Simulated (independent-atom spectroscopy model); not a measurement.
# X-ray reflectivity of Fe / MgO

Model calculation of the specular X-ray reflectivity by Parratt recursion with Névot-Croce roughness and Henke factors; no beam divergence or background; θ is the grazing angle of incidence, not 2θ. Photon energy 8047.8 eV; layers from the top.

| layer | density (g/cm³) | thickness (nm) | roughness of its top (nm) |
| --- | --- | --- | --- |
| Fe | 7.18 | 8.56 | 0.12 |
| MgO | 3.58 | substrate | 0.68 |

```tsv
θ (°)	log₁₀ R
0.1	-0.03
0.15	-0.05
0.2	-0.07
0.25	-0.11
0.3	-0.26
0.35	-0.42
0.4	-0.62
0.45	-0.89
0.5	-1.23
0.55	-1.65
0.6	-2.12
0.65	-2.41
0.7	-2.37
0.75	-2.29
0.8	-2.28
0.85	-2.35
0.9	-2.47
0.95	-2.66
1	-2.90
1.05	-3.15
1.1	-3.32
1.15	-3.34
1.2	-3.28
1.25	-3.24
1.3	-3.24
1.35	-3.30
1.4	-3.39
1.45	-3.52
1.5	-3.68
1.55	-3.81
1.6	-3.90
1.65	-3.92
1.7	-3.91
1.75	-3.90
1.8	-3.91
1.85	-3.95
1.9	-4.02
1.95	-4.10
2	-4.19
2.05	-4.27
2.1	-4.32
2.15	-4.36
2.2	-4.37
2.25	-4.39
2.3	-4.42
2.35	-4.45
2.4	-4.50
2.45	-4.55
2.5	-4.60
2.55	-4.65
```

The reflectivity stays below one half from 0.35° on. Away from its ends the grid shows 2 minima deeper than 0.02 in log₁₀ R, and log₁₀ R is -4.7 at 2.55°.
